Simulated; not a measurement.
In plane-wave PAW PBE, SnMo2N in the hexagonal phase (P6_3/mmc; Sn on 2d, Mo on 4f, N on 2a) relaxes to a = 3.256 Å, c = 13.052 Å. N has 6 nearest neighbours from 2.13 Å (octahedral). Against the elements it lies at -0.013 eV/atom, with no fitted shifts.

Electronic character: metallic (no gap). The magnetic state found is non-magnetic (starting moments vanished).

The bulk modulus is 166 GPa.

The start of the workflow was typed in or built on a structure type; neither database checked (COD, Materials Project) lists it. Whether it is the stable phase at ambient conditions was not checked. The PBE relaxation kept the symmetry of its start; whether a distortion lowers the energy is not shown. The workflow began spin-polarised and lost its moments. The references are the lowest solids computed at this level, not always the standard phases (solids in place of the gases). Spin–orbit coupling is left out wherever it is not named.

Potentials: the earlier of the program's two PAW sets.
